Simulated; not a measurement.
This input for RaH₂, relaxed from a ThH2-type start to space group Fm-3m (read at 0.02 Å) was spoiled on purpose:

```yaml
crystal:
  lattices:
    - [-2.3175809048, 2.3175809048, 3.2736878579]
    - [2.3175809048, -2.3175809048, 3.2736878579]
    - [2.3175809048, 2.3175809048, -3.2736878579]
  atoms:
    - { symbol: Ra, position: [0.0, 0.0, 0.0] }
    - { symbol: H, position: [0.75, 0.25, 0.5] }
    - { symbol: H, position: [0.25, 0.75, 0.5] }
basis:
  ecutwfc: 600
  ecutrho_ratio: 5
kpoints:
  mp_grid: { grid: [8, 8, 8] }
hamiltonian:
  xc: pbe
scf:
  occupations: { method: gaussian, width: 0.05 }
  max_iter: 75
output:
  forces: true
  stress: true
```

Launched as:
```sh
dft run input.yaml --threads 2 --pin off --max-ram 3072MiB --backend cpu --events-out ev --progress --plain --runs-dir out
```

Task: What is wrong with it?

Result: A misspelt key. Against the sound input: crystal.lattice: "lattice" → "lattices" (the cap on iterations is only a precaution).

What the program printed:

```
Error: YAML parse error: error: line 2 column 3: unknown field `lattices`, expected one of checkpoint, saddle_side, structure_sha256, lattice, periodic, space_group, setting, atoms, reduce_to_primitive, conventional_axes, supercell, defects, symmetry, host
```

The input was refused before any iteration. Run time: 0.01 s on 2 threads of Arm Neoverse V1, on a shared host, peak memory 0.06 GiB. The run before the change (PBE, 600 eV, 8×8×8 mesh) gave:

| run | P (GPa) | gap on the mesh (eV) | cell moment (μB) | largest force component (eV/Å) |
| --- | --- | --- | --- | --- |
| sound | 0.0 | 1.63 | – | 0.000 |

The structure was built from a prototype; whether the compound forms in it isn't claimed.

Of that run: Kohn–Sham gaps of semilocal functionals lie under measured ones, often by a third or more.
